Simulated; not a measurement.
Polymorphs of ZnS, each relaxed with r²SCAN in a plane-wave PAW code:

A: NiAs type (P6_3/mmc)
a = 3.590 Å, b = 3.590 Å, c = 5.880 Å, α = 90.00°, β = 90.00°, γ = 120.00°

| atom | site | symmetry | x | y | z |
|---|---|---|---|---|---|
| Zn | 2a | -3m. | 0.0000 | 0.0000 | 0.0000 |
| S | 2c | -6m2 | 0.3333 | 0.6667 | 0.2500 |

B: zinc blende (F-43m)
a = 5.3890 Å, b = 5.3890 Å, c = 5.3890 Å, α = 90.00°, β = 90.00°, γ = 90.00°

```csv
atom,site,symmetry,x,y,z
S,4c,-43m,0.2500,0.2500,0.2500
Zn,4a,-43m,0.0000,0.0000,0.0000
```

C: rock salt (Fm-3m)
a = 5.0622 Å, b = 5.0622 Å, c = 5.0622 Å, α = 90.00°, β = 90.00°, γ = 90.00°

| atom | site | symmetry | x | y | z |
|---|---|---|---|---|---|
| S | 4a | m-3m | 0.0000 | 0.0000 | 0.0000 |
| Zn | 4b | m-3m | 0.5000 | 0.5000 | 0.5000 |

Task: Order them by energy per atom at 0 K (lowest first) at the level r²SCAN.

Result: B (+0 meV/atom), C (+311 meV/atom), A (+337 meV/atom)

Task: Give each one's gap.

Result: A 0.82 eV; B 2.70 eV; C 0.13 eV.

Typed or built starts, not in the databases checked: A. Not the usual ambient phase: A; C. All cells were relaxed under the symmetry of their starts (and spin orders); stability against distortions was not tested throughout.

Energies hold the estimated change up to a 700 eV cutoff; steps of a few meV lie near the error of the meshes.

Potentials: the later of the program's two PAW sets.
